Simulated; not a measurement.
The relaxed structure here is a generated cell of TiB2: the first start was made by placing the elements on the sites of a structure type, and the end was not matched to a known phase here, so it may be hypothetical. Known forms of TiB2 include space group No. 191.

The end point of a relaxation of TiB$_{2}$. Space group P6₂22 (No. 180), AFLOW prototype AB2_hP9_180_d_j (C40, as in CrSi2). Calculation: r2SCAN (plane waves to 500 eV, PAW, scalar-relativistic).

```cif
data_B6Ti3
_chemical_formula_sum 'Ti3 B6'
_space_group_name_H-M_alt 'P6222'
_space_group_IT_number 180
_space_group_name_Hall 'P 62 2 (0 0 4)'
_cell_length_a 4.23057
_cell_length_b 4.23057
_cell_length_c 5.93369
_cell_angle_alpha 90.000
_cell_angle_beta 90.000
_cell_angle_gamma 120.000
loop_
_atom_site_label
_atom_site_type_symbol
_atom_site_symmetry_multiplicity
_atom_site_Wyckoff_symbol
_atom_site_fract_x
_atom_site_fract_y
_atom_site_fract_z
_atom_site_occupancy
Ti1 Ti 3 d 0.50000 0.00000 0.50000 1
B1 B 6 j 0.41417 0.20709 0.16667 1
```

```yaml
volume_per_atom: 10.22 Å³
density: 3.76 g/cm³
band_gap: zero (metallic)
Density of states at the Fermi level: about 0.45 states/eV/atom (0.05 eV Fermi–Dirac broadening, 13×13×8 k-mesh)
shortest_distances: B–Ti 2.15 Å; B–B 2.21 Å; Ti–Ti 2.90 Å
k-mesh: 13×13×8
```

Band energies at high-symmetry points (eV from the Fermi level; labels of this space group; no spin-orbit coupling), from −5 eV up to 3.7 eV:

```tsv
point	energies
Γ	-4.60 -4.60 -3.79 -2.94 -2.60 -2.60 -2.38 -2.01 -2.01 -1.67 -1.67 -0.76 -0.31 -0.31 0.91 0.91 1.33 2.71
M	-4.29 -3.73 -2.52 -2.39 -1.91 -1.77 -0.99 -0.86 -0.58 0.71 1.06 1.68 2.42 2.67 2.75 3.39 3.54
K	-4.18 -4.18 -2.72 -0.72 -0.72 -0.16 -0.03 -0.03 0.16 0.16 0.58 2.54 2.98 2.98 3.55
A	-4.28 -4.28 -3.12 -2.88 -2.88 -2.76 -2.37 -2.37 -1.67 -0.67 -0.67 0.08 0.08 1.10 2.48 2.48 3.02
L	-4.89 -4.09 -2.88 -2.38 -2.28 -2.16 -1.68 -1.12 -0.93 0.22 0.85 1.28 1.49 1.60 2.60 3.10 3.44
H	-3.43 -3.43 -2.02 -2.02 -1.87 -1.04 -0.68 -0.68 -0.39 0.20 1.53 1.53 1.72 1.72 3.26 3.38
```

No spin polarisation in the result.

The run could not lose the symmetry of its start: the end is stationary, and may be a saddle point rather than a minimum.
